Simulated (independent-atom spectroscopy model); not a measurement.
## TiSe₂O₆: X-ray fluorescence

Material: TiSe₂O₆, density 3.966 g/cm³ (from a DFT-relaxed cell). Simulated primary fluorescence of a thick homogeneous sample (Sherman equation, xraylib cascade cross sections); no secondary enhancement or detector response. Only a fixed set of main lines is modelled (Kα, Kβ; from Sc Lℓ, Lη, Lα, Lβ1-4,6,15, Lγ1-3; from Gd Mα and Mβ, which are rough), and Siegbahn partners within 80 eV are merged at their weighted mean. Lines under 1 keV or 0.3 % are left out.

Input settings:

```yaml
task: "xrf"
elements: ["Ti", "Se", "O"]
counts: [1, 2, 6]
density: 3.966   # g/cm^3
photon_energy: 40.0   # keV
incidence_angle: 45   # deg
take_off_angle: 45   # deg
```

Conditions: 40 keV photons, incidence 45°, take-off 45° from the surface.

```tsv
energy (keV)	assignment	relative intensity	depth (μm)
4.509	Ti Kα1,2	0.50	7.4
11.208	Se Kα1,2	100.0	51
12.494	Se Kβ1,3	19.4	65
12.652	Se Kβ2	1.1	67
```

The depth is the 1/e sampling depth of each line in this geometry.

Q: How do the shares of the listed intensity compare with the atomic fractions?

A: Se: 99.6 % of the intensity, 22.2 % of the atoms; Ti: 0.4 % of the intensity, 11.1 % of the atoms. Excitation, fluorescence yield and absorption in the matrix differ from line to line. No peak is listed for O (not excited, outside the range or under the cut).
